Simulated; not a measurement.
hypothetical WSe$_{2}$ (rutile)

```yaml
crystal:
  lattice:
    - [6.20644, 0.00000, 0.00000]
    - [0.00000, 6.20644, 0.00000]
    - [0.00000, 0.00000, 3.38441]
  atoms:
    - { symbol: W, position: [0.50000, 0.50000, 0.50000] }
    - { symbol: W, position: [0.00000, 0.00000, 0.00000] }
    - { symbol: Se, position: [0.78635, 0.78635, 0.50000] }
    - { symbol: Se, position: [0.28635, 0.71365, 0.00000] }
    - { symbol: Se, position: [0.71365, 0.28635, 0.00000] }
    - { symbol: Se, position: [0.21365, 0.21365, 0.50000] }
```

Grid over V/V₀ and (c/a)/(c/a)₀, subscript 0 meaning the relaxed cell; the conventional c axis lies along z; no internal relaxation.

These are PBE (plane waves to 420 eV, PAW, scalar-relativistic) values and carry that method's errors. k mesh 8×8×14 (Γ-centred), Fermi-Dirac smearing 0.05 eV. Compression counts positive. As the atoms are clamped, bonds stretch with the cell, which overstates energies and stresses. With partly filled bands, the response to shear is sensitive to the k mesh, so small differences along c/a are uncertain. Spin-orbit coupling is left out, though W is heavy. WSe2 is run without spin polarisation. WSe2 was placed on the rutile prototype; in this space group it isn't among the measured cells at hand, so it is a hypothetical phase, unless it forms under other conditions; the measured ambient cells at hand have space group No. 194. WSe2 was relaxed with its symmetry unable to fall.

**Question.** Predict the σzz (GPa) at all points of the grid V/V₀ = 0.960, 0.980, 1.000, 1.020, 1.040 by (c/a)/(c/a)₀ = 0.960, 0.980, 1.000, 1.020, 1.040.

**Answer.** σzz (GPa), with V/V₀ across and (c/a)/(c/a)₀ down:

```csv
(c/a)/(c/a)₀ \ V/V₀,0.960,0.980,1.000,1.020,1.040
0.960,8.7,5.7,3.1,0.7,-1.4
0.980,6.8,4.0,1.5,-0.8,-2.9
1.000,5.2,2.5,0.0,-2.2,-4.2
1.020,3.7,1.1,-1.3,-3.4,-5.3
1.040,2.3,-0.2,-2.5,-4.6,-6.4
```

(Under strain, the slope of the energy per volume gives the stress and its curvature an elastic modulus.)
